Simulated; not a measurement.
**¹⁷O NMR of the central transition in Li3Bi2P3O12**

Cell: a computed structure from the Materials Project (it need not be an observed phase).

```cif
data_Li3Bi2P3O12
_symmetry_space_group_name_H-M 'R-3:H'
_symmetry_Int_Tables_number 148
_cell_length_a 8.9282
_cell_length_b 8.9282
_cell_length_c 24.8504
_cell_angle_alpha 90.000
_cell_angle_beta 90.000
_cell_angle_gamma 120.000
loop_
_atom_site_label
_atom_site_type_symbol
_atom_site_symmetry_multiplicity
_atom_site_Wyckoff_symbol
_atom_site_fract_x
_atom_site_fract_y
_atom_site_fract_z
Li Li 18 f 0.6413 0.9549 0.6216
Bi7 Bi 6 c 0.0000 0.0000 0.3446
Bi8 Bi 6 c 0.0000 0.0000 0.8477
P P 18 f 0.3361 0.3619 0.4119
O17 O 18 f 0.1414 0.2514 0.3948
O19 O 18 f 0.8298 0.5831 0.4224
O20 O 18 f 0.7145 0.8962 0.6961
O25 O 18 f 0.0204 0.8052 0.7946
```

One atom of each set is listed; the run and its k-mesh use a cell of 40 atoms with edges of 9.76, 9.76, 9.76 Å.

Method: Kohn–Sham DFT, r2SCAN, plane waves and PAW, scalar-relativistic, 500 eV cutoff, Γ-centred 3×3×3 k-points, Fermi–Dirac smearing 0.02 eV.

¹⁷O has I = 5/2 and Q = -25.58 mb (Pyykkö 2018); at 14.1 T its Larmor frequency is ν₀ = 81.4 MHz. Only the quadrupole interaction is simulated: positions count from each site's isotropic chemical shift, and J coupling is left out, as are shift anisotropy and dipolar coupling, which fast spinning averages.

Task: Simulate the second-order pattern (fast magic-angle spinning, Gaussian broadening 0.1 kHz) of site O20 (1 P at 1.59 Å, 2 Li at 1.99–2.12 Å; also 1 Bi at 2.45 Å).

Result: The calculation gives C_Q = -5.43 MHz and η = 0.23, so ν_Q = 0.815 MHz and the centre of gravity lies at -27.2 ppm (-2.21 kHz).

| offset (kHz) | height |
| --- | --- |
| -5.700 | 0 |
| -5.460 | 4 |
| -5.220 | 7 |
| -4.980 | 8 |
| -4.740 | 8 |
| -4.500 | 8 |
| -4.260 | 9 |
| -4.020 | 9 |
| -3.780 | 28 |
| -3.540 | 48 |
| -3.300 | 72 |
| -3.060 | 85 |
| -2.820 | 62 |
| -2.580 | 56 |
| -2.340 | 54 |
| -2.100 | 54 |
| -1.860 | 57 |
| -1.620 | 63 |
| -1.380 | 77 |
| -1.140 | 100 |
| -0.900 | 70 |
| -0.661 | 59 |
| -0.421 | 19 |
| -0.181 | 0 |

At O20 V_zz points along its shortest bond, to P (within 6°).

The largest force is 0.5 eV/Å, so the atoms aren't at the calculated equilibrium and relaxing them would move these values. Without spin–orbit coupling the gradients at and beside Bi can be off by some per cent, at some sites by more.

Hardware: 1 thread of AMD EPYC 7R13 Processor (Zen 3) (x86_64; 4 cores open to the job, memory cap 2.5 GiB, no GPU), a shared host with a load of 0.9 a core. Wall time 2.7 min, CPU time 2.7 min, peak memory 2.2 GiB.
